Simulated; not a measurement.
# LaBr₃: reading a single point

```
Br La
1.0
     7.90599    0.00000    0.00000
    -3.95300    6.84679    0.00000
     0.00000    0.00000    4.47859
Br La
6 2
Direct
  0.38506 0.29878 0.25000
  0.08628 0.38506 0.75000
  0.70122 0.08628 0.25000
  0.61494 0.70122 0.75000
  0.91372 0.61494 0.25000
  0.29878 0.91372 0.75000
  0.33330 0.66670 0.25000
  0.66660 0.33330 0.75000
```

Single point with PBE, no spin polarisation. Cutoff 420 eV, PAW datasets, 4×4×6 Γ-centred k mesh, fermi-dirac filling (width 0.1 eV).

Q: What does the stress say?

A: The pressure is 2.4 GPa (compression positive), so with the atoms held at these fractions the cell would first expand.

Q: Is it stable against the elements?

A: -2.01 eV an atom against the elements' usual phases (free molecules for gases, crystals otherwise, with no correction for O₂ or N₂), so it is bound against them; other compounds may still compete. Relaxing would lower it.

Q: Which element gives electrons and which takes them?

A: Bader charges in e: La +1.92, Br -0.64. In the mean La gives up most and Br takes most.

Q: Metal or insulator? Give the gap.

A: The gap is 3.14 eV, indirect (the least direct gap found is 3.17 eV).

Q: Describe some of the short contacts.

A: Br–La at 3.07 Å: least valence density 0.22 e/Å³ and ELF 0.22 there. Br–Br at 3.56 Å: least valence density 0.09 e/Å³ and ELF 0.08 there, a closed-shell (ionic or weak) contact. Both are smooth PAW fields, read partly inside the augmentation spheres.

Q: Where is the largest force?

A: The largest is on Br4 (and as large on other atoms): 0.12 eV/Å, components (0.09, 0.08, 0.00). It makes 125° with the line to a nearest neighbour, La7 at 3.07 Å.

Origin: a database entry at a rescaled volume. Caveats: f levels without a U or exact exchange are poorly placed.

The run behind this (8 atoms in its input) needed 62 s of wall time on one thread (processor not recorded). The program was a development build.
